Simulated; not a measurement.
Phonons of a relaxed structure of W by density-functional perturbation theory (low response-accuracy setting, no LO–TO term) at Γ and zone-boundary points with q components 0 or ½ of the primitive reciprocal vectors. All values below come from r2SCAN (plane waves to 500 eV, PAW, scalar-relativistic). Γ-centred k-mesh 22×22×22, Fermi–Dirac smearing 0.05 eV. The values are rounded to 5 cm⁻¹; in metals and narrow-gap cells they move by 10 % and more with mesh and smearing.

```
W
1.0
   -1.58492     1.58492     1.58492
    1.58492    -1.58492     1.58492
    1.58492     1.58492    -1.58492
W
1
Direct
  0.00000   0.00000   0.00000
```

Space group Im-3m (No. 229), bcc (W type).

Is this structure dynamically stable at those wavevectors?

No instability shows at these points (nothing beyond 15i cm⁻¹, the threshold used here). Other wavevectors were not sampled, so this does not prove stability.

Give the phonon wavenumbers.


```csv
q,wavenumbers (cm⁻¹; i marks imaginary)
Γ,0 (×3)
"N (½, 0, 0)","120, 155, 225"
"H (½, ½, ½)",175 (×3)
```

No spin polarisation in the result.
